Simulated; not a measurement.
Relaxed-ion elastic tensor of ZnCu$_{2}$GeS$_{4}$ in space group I-42m (No. 121; Zn on 2a, Cu on 4d, Ge on 2b, S on 8i) in GPa (Voigt order), plane-wave PAW PBEsol; density 4.49 g/cm³, 18.17 Å³ per atom.

```json
[
 {"": "1", "1": "115", "2": "71.5", "3": "71.2", "4": "0.0", "5": "0.0", "6": "0.0"},
 {"": "2", "1": "71.5", "2": "115", "3": "71.2", "4": "0.0", "5": "0.0", "6": "0.0"},
 {"": "3", "1": "71.2", "2": "71.2", "3": "116", "4": "0.0", "5": "0.0", "6": "0.0"},
 {"": "4", "1": "0.0", "2": "0.0", "3": "0.0", "4": "50.3", "5": "0.0", "6": "0.0"},
 {"": "5", "1": "0.0", "2": "0.0", "3": "0.0", "4": "0.0", "5": "50.3", "6": "0.0"},
 {"": "6", "1": "0.0", "2": "0.0", "3": "0.0", "4": "0.0", "5": "0.0", "6": "49.9"}
]
```

Problem. Is the crystal mechanically stable?

Solution. Yes: the smallest eigenvalue of C is 43.9 GPa.

Problem. Work out the Voigt, Reuss and Hill averages.

Solution. K_V = 86.0, K_R = 86.0, K_H = 86.0; G_V = 39.0, G_R = 33.3, G_H = 36.1 GPa.

Problem. Give Young's modulus, Poisson's ratio, Pugh's ratio and the universal anisotropy index.

Solution. E = 9KG/(3K + G) = 95.1 GPa; ν = 0.32; K/G = 2.38 (ductile by the Pugh limit of 1.75); A_U = 5G_V/G_R + K_V/K_R − 6 = 0.85.

Problem. Estimate the sound speeds and the Debye temperature.

Solution. v_l = √((K + 4G/3)/ρ) = 5470 m/s, v_t = √(G/ρ) = 2840 m/s, mean 3170 m/s; Θ = (h/k)(3n/4πV)^(1/3) v_m = 359 K.

Problem. How much does each axis shrink under pressure?

Solution. Linear compressibilities β_i = Σ_j S_ij (j = 1 to 3): x 3.9, y 3.9, z 3.9 per TPa.

The workflow started from a Materials Project entry (that database holds measured and hypothetical structures alike); the Crystallography Open Database copy checked does not list it. Its standing as an ambient phase is unchecked. The PBEsol relaxation kept the symmetry of its start; whether a distortion lowers the energy is not shown. No spin polarisation was allowed.

Potentials: the later of the program's two PAW sets.
